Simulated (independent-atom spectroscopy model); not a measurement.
## Angle-resolved photoemission from 0.61 nm HfO₂ on SiO₂

Model calculation of the angle-resolved photoelectron peak ratio of a uniform film on a substrate, with effective attenuation lengths from TPP-2M inelastic mean free paths (nominal band gaps) corrected for elastic scattering by the single-scattering albedo, Dirac-Hartree-Slater cross sections, magic-angle geometry in the dipole approximation. Angles are from the surface normal. Film HfO₂ (9.26 g/cm³) on SiO₂ (2.2 g/cm³), photon energy 9251.7 eV, peaks Hf 3p3/2 (film) and Si 1s (substrate).

Attenuation lengths: 7.48 nm for the film peak in the film, 7.73 nm for the substrate peak in the film and 15.2 nm in the substrate.

The ratio is R = R∞·[1 − exp(−d/(L_f cos θ))]/exp(−d/(L_s cos θ)), with L_f and L_s the first two lengths and R∞ = 2.607 the ratio of the bulk signals, which holds the third.

```
emission angle (°)  film/substrate ratio
                 0                 0.221
                10                 0.224
                20                 0.236
                30                 0.257
                40                 0.292
                45                 0.317
                50                 0.351
                55                 0.396
```
